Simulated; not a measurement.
CsNdTe2 in space group R-3m (No. 166; Cs on 3b, Nd on 3a, Te on 6c), plane-wave PAW r²SCAN. The conduction-band minimum lies at L, with 3 equivalent valleys. It belongs to a flat majority-spin band that sits almost wholly on Nd, which points to empty 4f states; where such states lie depends strongly on the functional and on any Hubbard U. Second derivatives d²E/dk² of the lowest band at one valley (eV·Å²), along Cartesian directions:

```json
[
 {"direction": "[100]", "d²E/dk²": "0.3947"},
 {"direction": "[010]", "d²E/dk²": "1.691"},
 {"direction": "[001]", "d²E/dk²": "0.5139"},
 {"direction": "[110]", "d²E/dk²": "1.043"},
 {"direction": "[101]", "d²E/dk²": "0.4542"},
 {"direction": "[011]", "d²E/dk²": "1.149"}
]
```

Q: Find the principal effective masses, the density-of-states mass and the conductivity mass.

A: Off-diagonal terms follow from H_xy = H[110] − (H_xx + H_yy)/2, and m*/mₑ = 7.620 eV·Å² over each eigenvalue: 4.5, 15, 19. One valley's DOS mass (m₁m₂m₃)^(1/3) = 11, conductivity mass 3/(Σ 1/mᵢ) = 8.8 mₑ.

Q: What effective density of states Nc follows at 300 K for parabolic valleys?

A: Nc = 2.509e19 × 3 × (11)^(3/2) / 2 (one spin channel) ≈ 1.4e21 cm⁻³.

The workflow started from an entry of the Crystallography Open Database (COD). Whether it is the stable phase at ambient conditions was not checked. Symmetry was held in the r²SCAN relaxation; whether a distortion lowers the energy is not shown. Magnetic state: ferromagnetic, the only order run, not a proven ground state. The cell computed holds one magnetic atom, so no antiferromagnetic order was within reach. The 4f shell is in the valence, and the state reached may lie above the lowest one. Other orbital occupations within this spin state were not tried. No Hubbard U is applied. Spin–orbit coupling is left out wherever it is not named.

Potentials: the later of the program's two PAW sets.

Edges and masses are those of Kohn–Sham bands, whose gap is no quasiparticle gap.
